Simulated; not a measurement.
**Is this HfB₃ stable against decomposition?**

Method: DFT PBE, scalar-relativistic, plane waves, PAW. All cells share a 420 eV cutoff and Γ-centred k meshes spaced at most about 0.3 Å⁻¹ (about 0.25 or finer for metals, 2π included). No spin polarisation.

Formation energies are uncorrected and refer to the elements' standard structures at the same level.

Temperature and zero-point effects are left out. Spin–orbit coupling, which can matter for Hf, is left out.

The competitors are the elements and 4 reference phases of this chemical system (from databases or known types: HfB, HfB12, HfB2, HfB3), relaxed at the same level; other known phases may be missing.

The candidate was reached from: AlV3 type (Pm-3n).

```
Hf B
1.0
     4.34751    0.00000    0.00000
     0.00000    4.34751    0.00000
     0.00000    0.00000    4.34751
Hf B
2 6
Direct
  0.00000 0.00000 0.00000
  0.50000 0.50000 0.50000
  0.25000 0.00000 0.50000
  0.75000 0.00000 0.50000
  0.00000 0.50000 0.25000
  0.00000 0.50000 0.75000
  0.50000 0.75000 0.00000
  0.50000 0.25000 0.00000
```

**Question.** Is it stable, and against what?

**Answer.** Not stable. Its formation energy is 0.861 eV/atom. The lowest competing mixture at this composition is this:

```csv
phase,space group,source,share of atoms,ΔE_f (eV/atom)
B,-,element,0.2500,0.000
HfB2,P6/mmm (No. 191),COD,0.7500,-1.008
```

The mixture lies at -0.756 eV/atom, and the candidate lies 1.62 eV/atom above it. The candidate matches no cell in the subsets of the Crystallography Open Database and the Materials Project at hand. A phase this far over the hull is unlikely to be made. It has the A15 type.
